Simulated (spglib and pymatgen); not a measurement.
## SrClF: one structure

```yaml
crystal:
  lattice:
    - [4.12963, 0.00000, 0.00000]
    - [0.00000, 4.12963, 0.00000]
    - [0.00000, 0.00000, 6.97661]
  atoms:
    - { symbol: Sr, position: [0.00000, 0.50000, 0.79950] }
    - { symbol: Sr, position: [0.50000, 0.00000, 0.20050] }
    - { symbol: Cl, position: [0.50000, 0.00000, 0.64490] }
    - { symbol: Cl, position: [0.00000, 0.50000, 0.35510] }
    - { symbol: F, position: [0.50000, 0.50000, 0.00000] }
    - { symbol: F, position: [0.00000, 0.00000, 0.00000] }
```

**Question.** Compute the reciprocal basis b1, b2, b3 (a_i·b_j = 2π δ_ij).

**Answer.** rows in 1/Å:
```
1.5215  0.0000  0.0000
0.0000  1.5215  0.0000
0.0000  0.0000  0.9006
```

Zone volume 2.085 Å⁻³.

**Question.** How many irreducible k-points remain of a Γ-centred 8×8×5 mesh, with time reversal?

**Answer.** 45 of 320.

Coordinates from mp-22957 of the Materials Project (computed, not measured). By spglib and pymatgen, symprec 0.01 Å.
